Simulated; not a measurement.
## CuSn: course of a relaxation

Computed with DFT PBEsol, scalar-relativistic, plane waves, PAW. (420 eV cutoff, 12×12×8 k-mesh, Gaussian smearing of 0.10 eV, no spin polarisation)

What was changed: relaxed at 10 GPa.

Other phases may be more stable at this pressure.

Command:

```bash
dft run input.yaml --threads 1 --pin off --max-ram 2560MiB --backend cpu --events-out ev --progress --plain --runs-dir out
```

Input:

```yaml
crystal:
  lattice:
    - [3.9959319462, 0.0, 0.0]
    - [-1.9979659731, 3.4605785772, 0.0]
    - [0.0, 0.0, 4.8328110507]
  atoms:
    - { symbol: Cu, position: [0.0, 0.0, 0.0] }
    - { symbol: Cu, position: [0.0, 0.0, 0.5] }
    - { symbol: Sn, position: [0.3333333333, 0.6666666667, 0.25] }
    - { symbol: Sn, position: [0.6666666667, 0.3333333333, 0.75] }
basis:
  ecutwfc: 420
kpoints:
  mp_grid: { grid: [12, 12, 8] }
hamiltonian:
  xc: pbesol
scf:
  occupations: { method: gaussian, width: 0.1 }
output:
  forces: true
  stress: true
  eigenvalues: true
relax:
  adjacent_minimum: "off"
  f_tol: 0.008
  max_steps: 50
  cell: { stress_tol: 0.08, p_target: 10.0 }
```

F is the free energy. Steps run on the plane waves of an earlier cell, but the last one, and at times one on the way, on a freshly chosen basis, so a repeated geometry can differ a little in energy. The relaxation lowers the enthalpy F + PV at the target pressure, so F itself can rise.

Steps:

| step | F − F(1) (eV) | largest force component (eV/Å) | V (Å³/atom) | P (GPa) |
| --- | --- | --- | --- | --- |
| 1 | 0.0000 | 0.000 | 16.707 | 10.48 |
| 2 | -0.0163 | 0.000 | 16.771 | 9.93 |
| 3 | -0.0145 | 0.000 | 16.764 | 9.99 |
| 4 | -0.0146 | 0.000 | 16.764 | 9.99 |

Relaxed structure:

```
CELL_PARAMETERS angstrom
3.99727 0.00000 0.00000
-1.99864 3.46174 0.00000
0.00000 0.00000 4.84594
ATOMIC_POSITIONS crystal
Cu 0.00000 0.00000 0.00000
Cu 0.00000 0.00000 0.50000
Sn 0.33333 0.66667 0.25000
Sn 0.66667 0.33333 0.75000
```

Symmetry: P6_3/mmc, No. 194, hexagonal system. Conventional cell: a = 3.997 Å, b = 3.997 Å, c = 4.846 Å, α = 90.00°, β = 90.00°, γ = 120.00°. Cu (site symmetry -3m) is surrounded by 2 Cu at 2.42 Å and 6 Sn at 2.61 Å. Sn (site symmetry -6m2) is surrounded by 6 Cu at 2.61 Å.

The run converged. The run took 110 s on 1 thread of Intel(R) Xeon(R) Processor @ 2.50GHz (Skylake/Cascade Lake), with other jobs on the host, peak memory 0.51 GiB.